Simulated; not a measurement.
**ScAl₂ and its competing phases**

Method: DFT PBE, scalar-relativistic, plane waves, PAW. All cells share a 420 eV cutoff and Γ-centred k meshes spaced at most about 0.3 Å⁻¹ (about 0.25 or finer for metals, 2π included). No spin polarisation.

Formation energies are uncorrected and refer to the elements' standard structures at the same level.

Temperature and zero-point effects are left out.

The competitors are the elements and 5 reference phases of this chemical system (from databases or known types: Sc2Al, Sc3Al, ScAl, ScAl2, ScAl3), relaxed at the same level; other known phases may be missing.

The candidate was reached from: ordered superstructure of fcc.

```
Sc Al
1.0
     3.05943    0.00000    0.00000
    -1.52971    2.64954    0.00000
     0.00000    0.00000    7.13328
Sc Al
1 2
Cartesian
  0.0000 0.0000 0.0000
  0.0000 1.7664 4.6865
  1.5297 0.8832 2.4468
```

**Question.** Is it stable, and against what?

**Answer.** Not the lowest form: another structure of the same formula lies lower. Its formation energy is -0.075 eV/atom. The lowest competing phase at this composition is this:

```csv
phase,space group,source,share of atoms,ΔE_f (eV/atom)
ScAl2,Fd-3m (No. 227),Materials Project,1.0000,-0.483
```

The candidate lies 0.41 eV/atom above this phase. The candidate matches no cell in the subsets of the Crystallography Open Database and the Materials Project at hand. The margin is far too high for a likely synthesis. Shaken at random and relaxed again it fell by 108 meV/atom, so it probably isn't a firm minimum.
